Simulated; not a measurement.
The slice is one period of a {100} plane through atoms; its size isn't given.

All values below come from PBEsol (plane waves to 420 eV, PAW, scalar-relativistic). Near the nuclei the fields are pseudised (PAW); where an atom keeps semicore shells as valence, they peak there.

```
|997543211000000011234579|
|876532211000000011223567|
|655432211110001111223455|
|443322111111111111122334|
|332222111222222211122223|
|222211222222222222211222|
|111111222333333322211111|
|111111223344544332211111|
|000112233456665433221100|
|000112234567876543221100|
|000012234678987643221000|
|000012235689998653221000|
|000012234678987643221000|
|000112234567876543221100|
|000112233456665433221100|
|111111223344544332211111|
|111111222333333322211111|
|222211222222222222211222|
|332222111222222211122223|
|443322111111111111122334|
|655432211110001111223455|
|876532211000000011223567|
|997543211000000011234579|
|998643211000000011234689|
```
Scale: ten equal steps from -1.11 (start of '0') to 1.75 (end of '9'), in the order '0123456789'. Values: log₁₀ of the valence density in e/Å³. The map has 24 points along u (one character each, u = 0 at the left) and 24 along v (v = 0 in the bottom row). The scale is logarithmic, as a density can span decades between atoms and voids.

```
|xxxxxx..--======::..          ..::======--..xxxx|
|xxxxxx::========--::..........::--========::xxxx|
|xx..::==========------------------==========::..|
|----==============++++******++++==============--|
|============++++**##%%%%%%%%%%##**++++==========|
|==========++++##%%%%@@@@@@@@@@%%%%##++++========|
|==========++##%%@@@@@@@@@@@@@@@@@@%%##++========|
|::::----==**%%@@@@@@@@@@@@@@@@@@@@@@%%**==----::|
|....::--++##%%@@@@@@%%##xx##%%@@@@@@%%##++--::..|
|    ..--++%%@@@@@@%%xxxxxxxxxx%%@@@@@@%%++--..  |
|    ..--**%%@@@@@@##xxxxxxxxxx##@@@@@@%%**--..  |
|    ..--**%%@@@@@@xxxxxxxxxxxxxx@@@@@@%%**--..  |
|    ..--**%%@@@@@@##xxxxxxxxxx##@@@@@@%%**--..  |
|    ..--++%%@@@@@@%%xxxxxxxxxx%%@@@@@@%%++--..  |
|....::--++##%%@@@@@@%%##xx##%%@@@@@@%%##++--::..|
|::::----==**%%@@@@@@@@@@@@@@@@@@@@@@%%**==----::|
|==========++##%%@@@@@@@@@@@@@@@@@@%%##++========|
|==========++++##%%%%@@@@@@@@@@%%%%##++++========|
|============++++**##%%%%%%%%%%##**++++==========|
|----==============++++******++++==============--|
|xx..::==========------------------==========::..|
|xxxxxx::========--::..........::--========::xxxx|
|xxxxxx..--======::..          ..::======--..xxxx|
|xxxxxxxx--======::..          ..::======--xxxxxx|
```
Scale: ten equal steps from 0.08 (start of ' ') to 0.79 (end of '@'), in the order ' .:-=+*#%@'. Values: electron localisation function (ELF). The map has 24 points along u (two characters each, u = 0 at the left) and 24 along v (v = 0 in the bottom row). Points within 0.5 Å of a nucleus are blanked (x), as the pseudised field means little there.

Which relaxed crystal do these maps come from?
(A) GeSe (rock salt)
(B) FeO (rock salt)
(C) hypothetical FeGe (rock salt)
(D) MnO (rock salt)

A, GeSe (rock salt). Atoms on the slice: Ge at (0.00, 0.00); Se at (0.50, 0.50)

All were relaxed with their symmetry unable to fall. FeGe was placed on the rocksalt prototype; in this space group it isn't among the measured cells at hand, so it is a hypothetical phase, unless it forms under other conditions; the measured ambient cells at hand have space group No. 198. FeO is run spin-polarised and with no Hubbard U; the real compound is an antiferromagnetic insulator, a state that this run doesn't describe. MnO is run spin-polarised and with no Hubbard U; the real compound is an antiferromagnetic insulator, a state that this run doesn't describe. Relaxed FeGe ends ferromagnetic. Relaxed FeO ends ferromagnetic. Relaxed MnO ends ferromagnetic. This structure of GeSe comes from the Materials Project and wasn't matched to a measured cell, so whether it has been observed is unchecked; the measured ambient cells at hand have space group No. 62. The magnetic order is the one the run started from; other orders were not tried. (This holds for the magnetic or f-shell members.)
